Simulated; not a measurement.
The relaxed structure here is a generated cell of TaSi2: the first start was made by placing the elements on the sites of a structure type, and the end was not matched to a known phase here, so it may be hypothetical. Known forms of TaSi2 include space group No. 181.

The end point of a relaxation of TaSi2. Space group R-3m (No. 166). These are PBE (plane waves to 420 eV, PAW, scalar-relativistic) values and carry that method's errors.

```cif
data_Si4Ta2
_chemical_formula_sum 'Ta2 Si4'
_space_group_name_H-M_alt 'P 1'
_space_group_IT_number 1
_cell_length_a 6.59315
_cell_length_b 6.59315
_cell_length_c 6.59315
_cell_angle_alpha 38.187
_cell_angle_beta 38.187
_cell_angle_gamma 38.187
loop_
_space_group_symop_operation_xyz
  'x, y, z'
loop_
_atom_site_label
_atom_site_type_symbol
_atom_site_fract_x
_atom_site_fract_y
_atom_site_fract_z
_atom_site_occupancy
Ta1 Ta 0.22005 0.22005 0.22005 1
Ta2 Ta 0.77995 0.77995 0.77995 1
Si1 Si 0.63511 0.63511 0.63511 1
Si2 Si 0.07696 0.07696 0.07696 1
Si3 Si 0.36489 0.36489 0.36489 1
Si4 Si 0.92304 0.92304 0.92304 1
```

- Volume per atom: 16.39 Å³
- Band gap: no gap (metallic)
- Density of states at the Fermi level: about 0.80 states/eV/atom (0.05 eV Fermi–Dirac broadening, 13×13×13 k-mesh)
- Shortest distances: Si–Ta 2.58 Å; Si–Si 2.63 Å; Ta–Ta 3.17 Å
- k-mesh: 13×13×13

Band energies at high-symmetry points (eV from the Fermi level; labels of this space group; no spin-orbit coupling), from −5 eV up to 1.2 eV:

| point | energies |
|---|---|
| Γ | -4.11 -4.11 -3.77 -3.77 -2.73 -2.21 -1.79 -1.57 -1.57 -0.67 0.46 0.46 1.19 1.19 |
| T | -3.78 -3.78 -3.50 -3.50 -3.30 -2.46 -2.46 -1.66 -1.04 -1.04 -0.98 |
| H2 | -4.84 -3.72 -2.24 -2.05 -1.48 -1.15 -0.56 -0.38 0.32 |
| H0 | -4.84 -3.72 -2.24 -2.05 -1.48 -1.15 -0.56 -0.38 0.32 |
| L | -4.02 -3.60 -3.55 -2.89 -1.87 -0.94 -0.28 0.00 0.26 0.49 |
| S0 | -4.64 -3.84 -2.21 -2.06 -1.45 -1.16 -0.59 -0.29 0.28 |
| S2 | -4.64 -3.84 -2.21 -2.06 -1.45 -1.16 -0.59 -0.29 0.28 |
| F | -2.83 -2.39 -2.01 -1.14 -0.90 -0.87 -0.78 -0.08 0.63 0.90 |

No spin polarisation in the result.

The run could not lose the symmetry of its start, so the end can be a saddle point.

It was reached from a disturbed copy of a Fm-3m (No. 225) cell (fluorite type), against which it lies -0.31 eV/atom.
